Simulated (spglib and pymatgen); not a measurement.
CaClF: one structure

Space group P4/nmm, origin choice 1 (No. 129); a = b = 3.876 Å, c = 6.843 Å, α = β = γ = 90.00°

| atom | site | symmetry | x | y | z |
|---|---|---|---|---|---|
| Ca | 2c | 4mm | 0.5000 | 0.0000 | 0.1952 |
| Cl | 2c | 4mm | 0.0000 | 0.5000 | 0.3549 |
| F | 2a | -4m2 | 0.0000 | 0.0000 | 0.0000 |

Question: Compute the powder pattern for neutron radiation (λ = 1.5401 Å).

Answer: Simulated powder pattern, neutron, λ = 1.5401 Å (kinematic, ideal powder, no thermal factors, coherent scattering alone; the 30 strongest lines at most, above 1 %, up to 2θ = 90°):

```json
[
 {"2θ (°)": "12.92", "d (Å)": "6.843", "I/Imax (%)": "2.2", "hkl": "(001)"},
 {"2θ (°)": "26.40", "d (Å)": "3.373", "I/Imax (%)": "11", "hkl": "(101)"},
 {"2θ (°)": "32.63", "d (Å)": "2.741", "I/Imax (%)": "28", "hkl": "(110)"},
 {"2θ (°)": "34.94", "d (Å)": "2.565", "I/Imax (%)": "100", "hkl": "(102)"},
 {"2θ (°)": "35.23", "d (Å)": "2.545", "I/Imax (%)": "65", "hkl": "(111)"},
 {"2θ (°)": "39.46", "d (Å)": "2.281", "I/Imax (%)": "14", "hkl": "(003)"},
 {"2θ (°)": "42.20", "d (Å)": "2.139", "I/Imax (%)": "64", "hkl": "(112)"},
 {"2θ (°)": "46.12", "d (Å)": "1.966", "I/Imax (%)": "16", "hkl": "(103)"},
 {"2θ (°)": "46.82", "d (Å)": "1.938", "I/Imax (%)": "78", "hkl": "(200)"},
 {"2θ (°)": "54.54", "d (Å)": "1.681", "I/Imax (%)": "6.1", "hkl": "(211)"},
 {"2θ (°)": "58.95", "d (Å)": "1.565", "I/Imax (%)": "23", "hkl": "(104)"},
 {"2θ (°)": "59.73", "d (Å)": "1.546", "I/Imax (%)": "80", "hkl": "(212)"},
 {"2θ (°)": "62.85", "d (Å)": "1.477", "I/Imax (%)": "27", "hkl": "(203)"},
 {"2θ (°)": "64.09", "d (Å)": "1.451", "I/Imax (%)": "41", "hkl": "(114)"},
 {"2θ (°)": "67.83", "d (Å)": "1.380", "I/Imax (%)": "17", "hkl": "(213)"},
 {"2θ (°)": "68.37", "d (Å)": "1.371", "I/Imax (%)": "43", "hkl": "(220)"},
 {"2θ (°)": "68.48", "d (Å)": "1.369", "I/Imax (%)": "7.6", "hkl": "(005)"},
 {"2θ (°)": "73.27", "d (Å)": "1.290", "I/Imax (%)": "15", "hkl": "(105)"},
 {"2θ (°)": "74.67", "d (Å)": "1.270", "I/Imax (%)": "1.9", "hkl": "(301)"},
 {"2θ (°)": "77.83", "d (Å)": "1.226", "I/Imax (%)": "14", "hkl": "(310)"},
 {"2θ (°)": "78.46", "d (Å)": "1.218", "I/Imax (%)": "32", "hkl": "(214)"},
 {"2θ (°)": "79.14", "d (Å)": "1.209", "I/Imax (%)": "27", "hkl": "(302)"},
 {"2θ (°)": "79.31", "d (Å)": "1.207", "I/Imax (%)": "36", "hkl": "(311)"},
 {"2θ (°)": "81.91", "d (Å)": "1.175", "I/Imax (%)": "19", "hkl": "(223)"},
 {"2θ (°)": "83.72", "d (Å)": "1.154", "I/Imax (%)": "47", "hkl": "(312)"},
 {"2θ (°)": "84.94", "d (Å)": "1.140", "I/Imax (%)": "8.9", "hkl": "(006)"},
 {"2θ (°)": "86.46", "d (Å)": "1.124", "I/Imax (%)": "6.4", "hkl": "(303)"},
 {"2θ (°)": "87.07", "d (Å)": "1.118", "I/Imax (%)": "23", "hkl": "(205)"},
 {"2θ (°)": "89.47", "d (Å)": "1.094", "I/Imax (%)": "1.3", "hkl": "(106)"}
]
```

The structure is the DFT-relaxed one (GGA, GGA+U or r2SCAN) of Materials Project entry mp-27546. (spglib and pymatgen; tolerance 0.01 Å.)
